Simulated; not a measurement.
Formation energies at 0 K from the unnamed program at the PBEsol level (PAW), against the elements in the same set-up, with no fitted corrections:

```json
[
 {"phase": "W2N, P4/mmm (W on 1a, W on 1d, N on 1c)", "ΔH_f (eV/atom)": "-0.141"},
 {"phase": "WN, NiAs type", "ΔH_f (eV/atom)": "-0.384"},
 {"phase": "W3N4, Pm-3m (N on 1b, N on 3d, W on 3c)", "ΔH_f (eV/atom)": "-0.228"},
 {"phase": "WN2, P6_3/mmc (W on 2d, N on 4e)", "ΔH_f (eV/atom)": "-0.473"}
]
```

Task: Is WN2, P6_3/mmc (W on 2d, N on 4e) stable against these phases and the elements?

Result: The lowest competing mixture is 0.67 WN + 0.33 N (fractions of atoms) at -0.256 eV/atom, so it lies 217 meV/atom below it and is stable within this set. The full set behind this holds at least three quarters of the ordered compounds of these elements in the selection from the Crystallography Open Database that was checked; others could change the result.

Constructed cells (a structure type filled with these elements, in neither database checked): W2N, P4/mmm (W on 1a, W on 1d, N on 1c). Typed or built starts, not in the databases checked: WN, NiAs type. Standing as an ambient phase not checked: WN2, P6_3/mmc (W on 2d, N on 4e); W3N4, Pm-3m (N on 1b, N on 3d, W on 3c). Began spin-polarised and lost the moments: WN, NiAs type. Unstable at this level: W3N4, Pm-3m (N on 1b, N on 3d, W on 3c). All cells were relaxed under the symmetry of their starts (and spin orders); stability against distortions was not tested throughout. Rows with no word on spin ran without spin polarisation. Scalar-relativistic: spin–orbit coupling is off unless named, which matters more the heavier the elements.

Potentials: the later of the program's two PAW sets.

Formation energies count from the lowest solids of the elements computed at the same level, not from gases.
